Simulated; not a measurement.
## Data sheet: Sn3O4 (DFT)

Sn3O4:
```
CELL_PARAMETERS angstrom
      8.46157     0.00000     0.00000
      0.00000     8.84615     0.00000
      0.00000     0.00000     3.28443
ATOMIC_POSITIONS crystal
  Sn 0.16412 0.15306 0.50000
  Sn 0.83588 0.84694 0.50000
  Sn 0.33588 0.65306 0.50000
  Sn 0.66412 0.34694 0.50000
  Sn 0.00000 0.50000 0.00000
  Sn 0.50000 0.00000 0.00000
  O  0.83216 0.32734 0.00000
  O  0.16784 0.67266 0.00000
  O  0.66784 0.82734 0.00000
  O  0.33216 0.17266 0.00000
  O  0.62501 0.09823 0.50000
  O  0.37499 0.90177 0.50000
  O  0.87499 0.59823 0.50000
  O  0.12501 0.40177 0.50000
```

Space group Pbam (No. 55); conventional cell a = 8.462 Å, b = 8.846 Å, c = 3.284 Å, α = β = γ = 90.00°.

Method: the unnamed program at the PBE level (PAW). Structure relaxed to zero pressure with the same functional. Other levels are named where they apply.

**Cell and energy**

```yaml
volume_per_atom: 17.56 Å³
density: 5.68 g/cm³
Formation energy from the elements (no fitted shifts): -129 kJ/mol of atoms
```

**Electronic structure**

```yaml
band_gap: 1.04 eV (indirect)
valence_band_maximum: on the Z–U line, 18 % of the way from Z (k = -0.089, 0.000, -0.500 in fractions of the reciprocal vectors)
conduction_band_minimum: at Γ
smallest_direct_gap_on_the_standard_path: 1.38 eV
electron_effective_mass: 0.39, 0.61, 0.80 mₑ (principal values)
hole_effective_mass: 0.49, 0.77, 12 mₑ (principal values)
```

The start of the workflow was typed in or built on a structure type; neither database checked (COD, Materials Project) lists it. Whether it is the stable phase at ambient conditions was not checked. The PBE relaxation kept the symmetry of its start; its stability against distortions is not shown here. The volume moved by 42 % from the start of the relaxation. The references are the lowest solids computed at this level, not always the standard phases (solids in place of the gases). Scalar-relativistic: spin–orbit coupling is off unless named, which matters more the heavier the elements.

Potentials: the earlier of the program's two PAW sets.
